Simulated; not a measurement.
Pd (fcc (Cu type)), relaxed and computed with several functionals (plane waves, PAW).

| functional | a (Å) | B₀ by P(V) fit (GPa) | K_Hill (GPa) | G_Hill (GPa) | Θ_D (K) |
|---|---|---|---|---|---|
| PBE | 3.942 | 168 | 169 | 49.0 | 278 |
| LDA | 3.839 | 227 | 228 | 63.2 | 312 |
| PBEsol | 3.875 | 204 | 205 | 59.1 | 303 |
| PBE+D3(BJ) | 3.889 | 193 | 194 | 58.0 | 301 |
| r²SCAN+D4 | 3.896 | 192 | 192 | 49.4 | 278 |
| r²SCAN | 3.907 | 185 | 186 | 47.5 | 273 |

All cells were relaxed under the symmetry of their starts (and spin orders); stability against distortions was not tested throughout. Rows with no word on spin ran without spin polarisation. Spin–orbit coupling is left out wherever it is not named.

Potentials: the later of the program's two PAW sets.

The program is a plane-wave DFT code.
